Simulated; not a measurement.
## RaSe in the rocksalt structure

Level of theory: DFT, PBE, scalar-relativistic, no spin polarisation; plane waves to 600 eV with PAW datasets, 8×8×8 k-mesh, Gaussian smearing of 0.05 eV; PAW files: the program's generated set soft_2.

```xyz
2
Lattice="0.0000 3.4286 3.4286 3.4286 0.0000 3.4286 3.4286 3.4286 0.0000" Properties=species:S:1:pos:R:3 pbc="T T T"
Ra    3.4286    3.4286    3.4286
Se    0.0000    0.0000    0.0000
```

The structure was built from a prototype; whether the compound forms in it isn't claimed.

Path: Γ–X–U | K–Γ–L–W–X, with Γ = (0.000, 0.000, 0.000), X = (0.500, 0.000, 0.500), U = (0.625, 0.250, 0.625), K = (0.375, 0.375, 0.750), L = (0.500, 0.500, 0.500), W = (0.500, 0.250, 0.750) in reciprocal vectors of the calculation's cell.

Is it a metal or an insulator, and if it has a gap, where are the band edges on this path?

An insulator with a gap of 2.25 eV on the path, the valence band topping at Γ and the conduction band bottoming at X; the smallest direct gap is 2.33 eV.

Bands as a text map, energy in eV from the Fermi level (dashes), each leg drawn with the same width:
```
  4.86 |  * * ***    *  * *                   ***  *  **
  4.57 |     *      * ** * **     *  *           **     
  4.29 |   **      *    *    *        ****        ***   
  4.00 | ***     **       *  **  *  *     *          *  
  3.71 |**    ***        ** * ***     **** *     *    **
  3.43 |  *              * *       * *    ***           
  3.14 |     *            ****    *         *****       
  2.86 |**  *              * ****** *           *       
  2.57 | *              *   **     *                    
  2.29 |  **                      *              *      
  2.00 |  **         ***     *                    *     
  1.71 |    *       *            *                 *    
  1.43 | *   *    **          * *                   *   
  1.14 |*     ****             *                     ***
  0.86 |                                                
  0.57 |                                                
  0.29 |                                                
  0.00 |------------------------------------------------
 -0.29 |                                                
 -0.57 |                                                
 -0.86 |                                                
 -1.14 |**********          ******                  ****
 -1.43 | *     ************* *   **          ***********
 -1.71 |      *     *****  ***     **     ***      *    
 -2.00 |  *  *        ** **       *  ******      **     
 -2.29 |   **           *   *      *        *****       
 -2.57 |                 ***        *      *            
 -2.86 |                             ** ***             
        Γ      X      UK       Γ       L       W       X
```

Formal charges Ra²⁺, Se²⁻ balance and leave closed shells on every ion, so a band insulator is expected, and the gap is 2.25 eV.

Kohn–Sham gaps of semilocal functionals lie under measured ones, often by a third or more. No spin–orbit coupling, a notable omission for heavy elements.

Run time: the PBE single point behind this (2 atoms in its input) took 45 s (wall time) on 2 threads (processor not recorded). Launch command: `dft run input.yaml --threads 2 --pin off --max-ram 2662MiB --backend cpu --events-out ev --progress --plain --runs-dir out`. The program was a development build.
